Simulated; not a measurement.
HfO2:
Space group P2₁/c (No. 14); a = 5.114 Å, b = 5.182 Å, c = 5.296 Å, α = γ = 90.00°, β = 99.46°

| atom | site | symmetry | x | y | z |
|---|---|---|---|---|---|
| Hf | 4e | 1 | 0.2762 | 0.0419 | 0.2083 |
| O | 4e | 1 | 0.5520 | 0.2577 | 0.0215 |
| O | 4e | 1 | 0.0700 | 0.3338 | 0.3440 |

Relaxed at zero pressure with DFT-r²SCAN with PAW potentials.

Task: The volume is raised by 9 % and shape and atoms relax at that volume. What pressure results, and how do the axes share the change?

Result: -13.9 GPa; a 3.1 %, b 2.0 %, c 3.9 %; the energy rises by 53 meV/atom.

Task: The gap sampled on the k-mesh is 4.60 eV before. And after?

Result: 4.77 eV.

Task: Give the new structure.

Result: 
Space group P2₁/c (No. 14); a = 5.273 Å, b = 5.288 Å, c = 5.504 Å, α = γ = 90.00°, β = 100.48°

```csv
atom,site,symmetry,x,y,z
Hf,4e,1,0.2714,0.0509,0.2140
O,4e,1,0.5388,0.2590,0.0437
O,4e,1,0.0604,0.3187,0.3616
```

The phase is kept; no other phase was compared at this pressure.

Space group P2_1/c. Symmetry was held in the r²SCAN relaxation. The run is not spin-polarised. Spin–orbit coupling is left out wherever it is not named.

Potentials: the earlier of the program's two PAW sets. The files were generated under PBE; for other functionals the program regenerates the frozen cores, and for LDA and PBEsol the local potential too.
